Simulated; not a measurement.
NbO₂:
Space group P4₂/mnm (No. 136); a = b = 4.889 Å, c = 2.868 Å, α = β = γ = 90.00°

```json
[
 {"atom": "Nb", "site": "2a", "symmetry": "m.mm", "x": "0.0000", "y": "0.0000", "z": "0.0000"},
 {"atom": "O", "site": "4f", "symmetry": "m.2m", "x": "0.2889", "y": "0.2889", "z": "0.0000"}
]
```

Relaxed at zero pressure with LDA in a plane-wave PAW code.

Problem. The volume is raised by 6 % and shape and atoms relax at that volume. What pressure results, and how do the axes share the change?

Solution. -13.7 GPa; a 1.8 %, b 1.8 %, c 2.4 %; the energy rises by 31 meV/atom.

Problem. Give the new structure.

Solution. 
Space group P4₂/mnm (No. 136); a = 4.975 Å, b = 4.975 Å, c = 2.935 Å, α = 90.00°, β = 90.00°, γ = 90.00°

```csv
atom,site,symmetry,x,y,z
Nb,2a,m.mm,0.0000,0.0000,0.0000
O,4f,m.2m,0.2916,0.2916,0.0000
```

The phase is kept; no other phase was compared at this pressure.

Space group P4_2/mnm (rutile). Its axis ratio c/a = 0.59 departs by over 6 % from that of the usual cell of this phase: another minimum, or an error of the functional. Symmetry was held in the LDA relaxation; of distortions, only those at the zone centre were tested. No spin polarisation was allowed.

Potentials: the later of the program's two PAW sets.
